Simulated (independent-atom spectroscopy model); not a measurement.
**X-ray reflectivity of PbS / Si**

Model calculation of the specular X-ray reflectivity by Parratt recursion with Névot-Croce roughness and Henke factors; no beam divergence or background; θ is the grazing angle of incidence, not 2θ. Photon energy 17479.3 eV; layers from the top.

| layer | density (g/cm³) | thickness (nm) | roughness of its top (nm) |
| --- | --- | --- | --- |
| PbS | 7.02 | 20.9 | 0.66 |
| Si | 2.33 | substrate | 0.14 |

```
θ (°)  log₁₀ R
 0.07    -0.05
 0.09    -0.07
 0.11    -0.09
 0.13    -0.14
 0.15    -0.25
 0.17    -0.66
 0.19    -1.38
 0.21    -1.17
 0.23    -1.54
 0.25    -2.40
 0.27    -1.99
 0.29    -1.89
 0.31    -2.26
 0.33    -3.21
 0.35    -2.69
 0.37    -2.43
 0.39    -2.63
 0.41    -3.40
 0.43    -3.61
 0.45    -2.98
 0.47    -2.94
 0.49    -3.35
 0.51    -4.95
 0.53    -3.69
 0.55    -3.34
 0.57    -3.45
 0.59    -4.08
 0.61    -5.15
 0.63    -3.89
 0.65    -3.70
 0.67    -3.93
 0.69    -4.79
 0.71    -4.79
 0.73    -4.13
 0.75    -4.07
 0.77    -4.38
 0.79    -5.19
 0.81    -4.77
 0.83    -4.39
 0.85    -4.41
 0.87    -4.77
 0.89    -5.24
 0.91    -4.87
 0.93    -4.65
 0.95    -4.73
 0.97    -5.05
 0.99    -5.25
 1.01    -5.01
 1.03    -4.89
 1.05    -5.00
```

The reflectivity stays below one half from 0.17° on. Away from its ends the grid shows 10 minima deeper than 0.02 in log₁₀ R, and log₁₀ R is -5.0 at 1.05°.
